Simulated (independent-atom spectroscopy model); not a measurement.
## X-ray reflectivity of Si₃N₄ / SiC

Model calculation of the specular X-ray reflectivity by Parratt recursion with Névot-Croce roughness and Henke factors; no beam divergence or background; θ is the grazing angle of incidence, not 2θ. Photon energy 8047.8 eV; layers from the top.

```
layer  density (g/cm³)  thickness (nm)  roughness of its top (nm)
Si₃N₄             2.83            16.2                       0.16
  SiC             3.21       substrate                       0.99
```

```csv
θ (°),log₁₀ R
0.1,-0.01
0.15,-0.01
0.2,-0.02
0.25,-0.07
0.3,-1.29
0.35,-1.43
0.4,-1.78
0.45,-2.21
0.5,-2.43
0.55,-2.48
0.6,-2.60
0.65,-2.81
0.7,-3.05
0.75,-3.17
0.8,-3.21
0.85,-3.28
0.9,-3.42
0.95,-3.58
1,-3.69
1.05,-3.73
1.1,-3.78
1.15,-3.87
1.2,-3.99
1.25,-4.08
1.3,-4.13
1.35,-4.18
1.4,-4.24
1.45,-4.32
1.5,-4.40
1.55,-4.46
1.6,-4.50
1.65,-4.56
1.7,-4.62
1.75,-4.68
1.8,-4.74
1.85,-4.78
1.9,-4.83
1.95,-4.88
2,-4.93
2.05,-4.98
2.1,-5.03
2.15,-5.07
2.2,-5.12
2.25,-5.16
2.3,-5.21
2.35,-5.25
2.4,-5.29
2.45,-5.33
2.5,-5.37
2.55,-5.41
2.6,-5.45
2.65,-5.49
2.7,-5.53
2.75,-5.57
2.8,-5.61
2.85,-5.64
2.9,-5.68
2.95,-5.72
3,-5.75
3.05,-5.79
```

The reflectivity stays below one half from 0.3° on. Away from its ends the grid shows no minima deeper than 0.02 in log₁₀ R, and log₁₀ R is -5.8 at 3.05°.
